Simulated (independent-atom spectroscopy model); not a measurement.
# X-ray reflectivity of Al₂O₃ / CaF₂ / MgO

Model calculation of the specular X-ray reflectivity by Parratt recursion with Névot-Croce roughness and Henke factors; no beam divergence or background; θ is the grazing angle of incidence, not 2θ. Photon energy 10000 eV; layers from the top.

```csv
layer,density (g/cm³),thickness (nm),roughness of its top (nm)
Al₂O₃,3.51,17,0.6
CaF₂,2.87,2.62,0.29
MgO,3.58,substrate,0.84
```

(θ (°), log₁₀ R): (0.090, 0.00), (0.130, 0.00), (0.170, -0.01), (0.210, -0.03), (0.250, -0.82), (0.290, -1.36), (0.330, -2.02), (0.370, -1.89), (0.410, -2.00), (0.450, -2.48), (0.490, -3.02), (0.530, -2.72), (0.570, -2.67), (0.610, -2.96), (0.650, -3.61), (0.690, -3.58), (0.730, -3.29), (0.770, -3.36), (0.810, -3.75), (0.850, -4.31), (0.890, -4.06), (0.930, -3.88), (0.970, -4.00), (1.010, -4.37), (1.050, -4.78), (1.090, -4.62), (1.130, -4.49), (1.170, -4.56), (1.210, -4.84), (1.250, -5.23), (1.290, -5.28), (1.330, -5.08), (1.370, -5.05), (1.410, -5.23), (1.450, -5.70), (1.490, -6.04), (1.530, -5.64), (1.570, -5.48), (1.610, -5.62), (1.650, -6.13), (1.690, -6.98), (1.730, -6.19), (1.770, -5.92), (1.810, -6.02), (1.850, -6.50), (1.890, -8.52), (1.930, -6.74), (1.970, -6.37), (2.010, -6.41), (2.050, -6.82)

The reflectivity stays below one half from 0.25° on. Away from its ends the grid shows 9 minima deeper than 0.02 in log₁₀ R, and log₁₀ R is -6.8 at 2.05°.
